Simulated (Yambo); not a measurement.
TlBr (rock salt, space group Fm-3m, No. 225); a = 4.637 Å, b = 4.637 Å, c = 4.637 Å, α = 60.00°, β = 60.00°, γ = 60.00°. With the G0W0 scissor the direct gap on the mesh is 3.76 eV.

Problem. Does this run resolve the lowest exciton, and if so, what are its energy and binding? (Yambo, PBE bands; 6×6×6 mesh, 4 valence and 6 conduction bands, static screening with 36 bands and a 4 Ry block, scissor 1.79 eV, Tamm-Dancoff.)

Solution. No. The lowest state covers only about 4 of the 216 k points, so the mesh doesn't resolve it: its energy and its distance from the direct gap are mesh artefacts. An extended exciton needs a far denser mesh. The scissor comes from a G0W0 run whose convergence isn't established. Spin-orbit coupling is left out; with 6p states at a band edge it can lower the gap by many tenths of an eV, most of a small gap.

Bands and orbitals come from the standard potentials; the scissor and the G0W0 gaps come from a run at the same geometry on the stringent ones, which hold whole semicore shells in the valence.

Geometry relaxed with PBEsol.

This is not the ordinary phase of the substance; no match was found in the copy of COD used, and its stability was not checked.
